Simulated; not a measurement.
# Relaxation of NiAs-type PaS, step by step

The computed numbers are results of PBE, scalar-relativistic (collinear spin) in a plane-wave PAW code at 420 eV, Γ-centred 6×6×4 mesh, 0.05 eV Gaussian smearing; PAW files: the program's generated set soft_2.

This is a trial structure: such lanthanide and actinide compounds mostly take the rock-salt structure.

```yaml
crystal:
  lattice:
    - [4.0608131746, 0.0, 0.0]
    - [-2.0304065873, 3.5167673693, 0.0]
    - [0.0, 0.0, 6.62166133]
  atoms:
    - { symbol: Pa, position: [0.0, 0.0, 0.0], spin: 0.86 }
    - { symbol: Pa, position: [0.0, 0.0, 0.5], spin: 0.86 }
    - { symbol: S, position: [0.3333333333, 0.6666666667, 0.25] }
    - { symbol: S, position: [0.6666666667, 0.3333333333, 0.75] }
basis:
  ecutwfc: 420
  ecutrho_ratio: 4
kpoints:
  mp_grid: { grid: [6, 6, 4] }
hamiltonian:
  xc: pbe
scf:
  occupations: { method: gaussian, width: 0.05 }
output:
  forces: true
  stress: true
  eigenvalues: true
  populations: true
magnetization:
  spin_polarized: true
relax:
  f_tol: 0.04
  max_steps: 40
  cell: { stress_tol: 0.4, fix: [volume] }
```

Launched as:
```sh
dft run input.yaml --threads 2 --pin off --max-ram 3072MiB --backend cpu --events-out ev --progress --plain --runs-dir out
```

Positions (Å) and forces (eV/Å) at the first step:

```xyz
4
Lattice="4.061 0.000 0.000 -2.030 3.517 0.000 0.000 0.000 6.622" Properties=species:S:1:pos:R:3:forces:R:3 pbc="T T T"
Pa    0.000    0.000    0.000    0.000    0.000    0.000
Pa    0.000    0.000    3.311    0.000    0.000    0.000
S     0.000    2.345    1.655    0.000    0.000    0.000
S     2.030    1.172    4.966    0.000    0.000    0.000
```

**Question.** Where does the relaxation end?

**Answer.** After 7 further evaluations the energy is 77.4 meV/atom lower and the largest force component 0.000 eV/Å; space group P6_3/mmc. The volume was held, and the pressure there is -10.5 GPa, so this isn't the equilibrium cell.
```xyz
4
Lattice="3.699 0.000 0.000 -1.849 3.203 0.000 0.000 0.000 7.981" Properties=species:S:1:pos:R:3 pbc="T T T"
Pa    0.000    0.000    0.000
Pa    0.000    0.000    3.991
S     0.000    2.136    1.995
S     1.849    1.068    5.986
```

The course:

| step | E − E(end) (meV/atom) | largest force component (eV/Å) | P (GPa) | a (Å) | b (Å) | c (Å) | accepted |
| --- | --- | --- | --- | --- | --- | --- | --- |
| 1 | 77.40 | 0.000 | -6.79 | 4.061 | 4.061 | 6.622 | yes |
| 2 | 75.60 | 0.000 | -7.10 | 4.031 | 4.031 | 6.720 | yes |
| 3 | 66.62 | 0.000 | -7.60 | 3.936 | 3.936 | 7.049 | yes |
| 4 | 41.56 | 0.000 | -9.05 | 3.845 | 3.845 | 7.385 | yes |
| 5 | 11.17 | 0.000 | -9.65 | 3.759 | 3.759 | 7.728 | yes |
| 6 | 4.51 | 0.000 | -11.24 | 3.676 | 3.676 | 8.078 | yes |
| 7 | 3.29 | 0.000 | -10.75 | 3.699 | 3.699 | 7.981 | yes |
| 8 | 0.00 | 0.000 | -10.53 | 3.699 | 3.699 | 7.981 | yes |

Late in the path the plane-wave basis is renewed for the changed cell, which shifts energy and pressure at the same geometry (Pulay error), so rows before the renewal hold an offset.

Step 2 in full:

```xyz
4
Lattice="4.031 0.000 0.000 -2.016 3.491 0.000 0.000 0.000 6.720" Properties=species:S:1:pos:R:3:forces:R:3 pbc="T T T"
Pa    0.000    0.000    0.000    0.000    0.000    0.000
Pa    0.000    0.000    3.360    0.000    0.000    0.000
S     0.000    2.327    1.680    0.000    0.000    0.000
S     2.016    1.164    5.040    0.000    0.000    0.000
```

Run time: 48 s on 2 threads of Arm Neoverse V1 (shared host), peak memory 0.47 GiB.

Scalar-relativistic only: spin–orbit splittings of the heavy atoms' levels are missing. Site moments are of spin, integrated over atomic spheres. Only parallel moments were tried, so the real magnetic order may be another. The k-mesh is coarse, so small energy differences aren't converged.
